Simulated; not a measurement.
ZrN (rock salt)

```xyz
2
Lattice="0.0000 2.2974 2.2974 2.2974 0.0000 2.2974 2.2974 2.2974 0.0000" Properties=species:S:1:pos:R:3 pbc="T T T"
N      0.0000     0.0000     0.0000
Zr     2.2974     2.2974     2.2974
```

Scan: atom 2 (Zr, nearest neighbour N at 2.297 Å; its periodic images, 3.2 Å or more away, move with it) is displaced along Cartesian [110], direction (0.707, 0.707, 0.000) in Cartesian axes, by s. The other atoms stay.

Calculation: PBE (plane waves to 420 eV, PAW, scalar-relativistic). k mesh 14×14×14 (Γ-centred), Fermi-Dirac smearing 0.05 eV. The energy includes the smearing's −TS. With partly filled bands, energies and forces of such displacements shift with the k mesh and the smearing. F∥ is the force on the atom along that direction. ZrN is run without spin polarisation. ZrN was relaxed with its symmetry unable to fall. The zero of ΔE is the undisplaced structure.

Task: Estimate the ΔE (eV/cell) and F∥ (eV/Å) for s (Å) = -0.460, -0.368, -0.276, -0.184, -0.092, 0.184, 0.368, 0.460.

Result: 
```csv
s (Å),ΔE (eV/cell),F∥ (eV/Å)
-0.460,1.027,4.110
-0.368,0.669,3.641
-0.276,0.377,2.725
-0.184,0.168,1.809
-0.092,0.043,0.918
0.184,0.168,-1.809
0.368,0.669,-3.641
0.460,1.027,-4.110
```

(For displaced atoms, the force is minus the slope of the energy, and its curvature is a force constant, which sets phonon frequencies.)
